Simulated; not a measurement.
Molecular dynamics on a 2×2×1 supercell (16 atoms) of ZnCdO2 (ordering on wurtzite), relaxed with r2SCAN. Forces come from PBEsol: a Nosé-Hoover thermostat at fixed volume, 600 K, steps of 2 fs. Spin polarisation is off, nuclei are classical, and the run is far too short for thermal averages. The structure comes from a prototype and may be hypothetical.

```yaml
crystal:
  lattice:
    - [6.7610052605, 0.0, 0.0]
    - [-3.3805026302, 5.8552023107, 0.0]
    - [0.0, 0.0, 5.6231427595]
  atoms:
    - { symbol: Zn, position: [0.1666666667, 0.3333333333, 4.32022e-05] }
    - { symbol: Cd, position: [0.3333333333, 0.1666666667, 0.5073267903] }
    - { symbol: O, position: [0.1666666667, 0.3333333333, 0.3443495191] }
    - { symbol: O, position: [0.3333333333, 0.1666666667, 0.8982804883] }
    - { symbol: Zn, position: [0.1666666667, 0.8333333333, 4.32022e-05] }
    - { symbol: Cd, position: [0.3333333333, 0.6666666667, 0.5073267903] }
    - { symbol: O, position: [0.1666666667, 0.8333333333, 0.3443495191] }
    - { symbol: O, position: [0.3333333333, 0.6666666667, 0.8982804883] }
    - { symbol: Zn, position: [0.6666666667, 0.3333333333, 4.32022e-05] }
    - { symbol: Cd, position: [0.8333333333, 0.1666666667, 0.5073267903] }
    - { symbol: O, position: [0.6666666667, 0.3333333333, 0.3443495191] }
    - { symbol: O, position: [0.8333333333, 0.1666666667, 0.8982804883] }
    - { symbol: Zn, position: [0.6666666667, 0.8333333333, 4.32022e-05] }
    - { symbol: Cd, position: [0.8333333333, 0.6666666667, 0.5073267903] }
    - { symbol: O, position: [0.6666666667, 0.8333333333, 0.3443495191] }
    - { symbol: O, position: [0.8333333333, 0.6666666667, 0.8982804883] }
kpoints:
  mp_grid: { grid: [3, 3, 3] }
hamiltonian:
  xc: pbesol
scf:
  occupations: { method: fermi_dirac, width: 0.052 }
md:
  ensemble: nvt_nose_hoover
  temperature: 600
  timestep: 2.0
  n_steps: 20
  initial_velocities: maxwell_boltzmann
  seed: 7827
```

Command: `dft run input.yaml --threads 4 --pin off --max-ram 3686MiB --backend cpu --events-out ev --progress --plain --runs-dir out`. Wall time 41 s on 4 threads of AMD EPYC 9R45 96-Core Processor (Zen 5), on a shared host, load about 0.3 per core; peak host memory 1.1 GiB.

Q: How do temperature and energy develop?

A: The temperature starts at 600 K, is lowest at step 12 (284 K, 24 fs) and ends at 304 K. The thermostat hasn't had time to restore it. The atoms start on their lattice sites with kinetic energy alone, so much of it first passes into potential energy. By the last step the atoms have moved 0.13 Å in the root mean square, the drift of the whole cell taken out, 0.19 Å at most.
```
step  t (fs)  T (K)  free energy F from step 0 (meV/atom)  kinetic energy (meV/atom)  largest force (eV/Å)
   0       0    600                                   0.0                       72.7                  0.05
   1       2    594                                   0.8                       71.9                  0.32
   2       4    575                                   3.1                       69.7                  0.60
   3       6    546                                   6.6                       66.1                  0.85
   4       8    509                                  11.2                       61.6                  1.08
   5      10    466                                  16.3                       56.5                  1.27
   6      12    423                                  21.6                       51.2                  1.43
   7      14    381                                  26.7                       46.2                  1.54
   8      16    345                                  31.1                       41.9                  1.60
   9      18    317                                  34.6                       38.4                  1.62
  10      20    298                                  37.1                       36.1                  1.59
  11      22    287                                  38.4                       34.8                  1.52
  12      24    284                                  38.8                       34.5                  1.42
  13      26    288                                  38.5                       34.9                  1.43
  14      28    295                                  37.7                       35.7                  1.43
  15      30    303                                  36.8                       36.7                  1.42
  16      32    310                                  36.1                       37.6                  1.41
  17      34    314                                  35.8                       38.1                  1.42
  18      36    315                                  35.9                       38.2                  1.44
  19      38    312                                  36.5                       37.8                  1.44
  20      40    304                                  37.6                       36.9                  1.42
```

Positions (Å) and forces (eV/Å) at step 20:
```
Zn   0.034   1.802  -0.064    -0.856   0.136   0.543
Cd   1.763   1.096   2.819    -1.053  -0.510   0.091
O   -0.040   1.924   1.922     0.183   0.251   0.105
O    1.767   1.016   5.027    -0.196  -0.277  -0.198
Zn  -1.551   4.988   0.067    -0.283  -0.626  -0.017
Cd   0.003   3.919   2.988    -0.406  -0.276  -1.154
O   -1.692   4.953   1.986     0.242  -0.249   0.291
O   -0.013   3.795   5.093     0.226   0.167   0.299
Zn   3.273   2.054   0.001     1.182  -0.020  -0.546
Cd   4.962   0.970   2.776     1.171  -0.647   0.490
O    3.408   1.994   1.882    -0.165   0.134  -0.330
O    5.096   0.832   4.984    -0.121   0.155   0.106
Zn   1.706   4.698  -0.003     0.225   0.718  -0.137
Cd   3.333   3.869   2.842     0.891   0.818   0.474
O    1.695   4.786   1.926    -0.563   0.365  -0.038
O    3.538   3.942   5.035    -0.476  -0.139   0.022
```
